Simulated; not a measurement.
Zr2Cu:
```
CELL_PARAMETERS angstrom
     -1.61542     1.61542     5.60152
      1.61542    -1.61542     5.60152
      1.61542     1.61542    -5.60152
ATOMIC_POSITIONS crystal
  Zr 0.34583 0.34583 0.00000
  Zr 0.65417 0.65417 0.00000
  Cu 0.00000 0.00000 0.00000
```

Relaxed with PBE. Special points in fractions of this cell's reciprocal vectors: Γ (0.000, 0.000, 0.000); X (0.000, 0.000, 0.500); P (0.250, 0.250, 0.250); N (0.000, 0.500, 0.000); M (0.500, 0.500, -0.500); S (0.271, 0.729, -0.271); S0 (-0.271, 0.271, 0.271); R (-0.042, 0.042, 0.500); G (0.500, 0.500, -0.042).

Q: List the band energies nearest the Fermi level at these points for DFT-PBE with PAW potentials.

A: In eV from the Fermi level; about four levels below and three above (degenerate sets whole), none deeper than 8.9 eV; points with the same levels are listed once.

| k | below | above |
|---|---|---|
| Γ | -3.08 -3.08 -2.98 -1.73 -0.42 | 0.33 1.89 1.89 |
| X | -2.28 -2.03 -1.09 -0.73 | 1.55 1.60 3.44 |
| P | -2.46 -2.03 -1.91 -1.91 | 0.50 0.50 1.94 |
| N | -3.12 -2.27 -1.16 -0.54 | 0.40 0.73 0.86 |
| M | -3.08 -3.08 -2.98 -1.37 -0.92 | 0.14 1.02 1.02 |
| S | -3.01 -1.94 -1.48 -0.34 | 0.35 0.38 0.99 |
| R | -2.18 -2.07 -1.23 -0.76 | 1.51 1.66 3.40 |

Space group I4/mmm (MoSi2 or CaC2 type). The first step of the workflow began from a Materials Project structure, measured or hypothetical; the Crystallography Open Database files this formula in space group No. 139, but the cells were not matched. Whether it is the stable phase at ambient conditions was not checked. Symmetry was held in the PBE relaxation; its stability against distortions is not shown here. No spin polarisation was allowed. Scalar-relativistic: spin–orbit coupling is off unless named, which matters more the heavier the elements.

Potentials: the later of the program's two PAW sets.
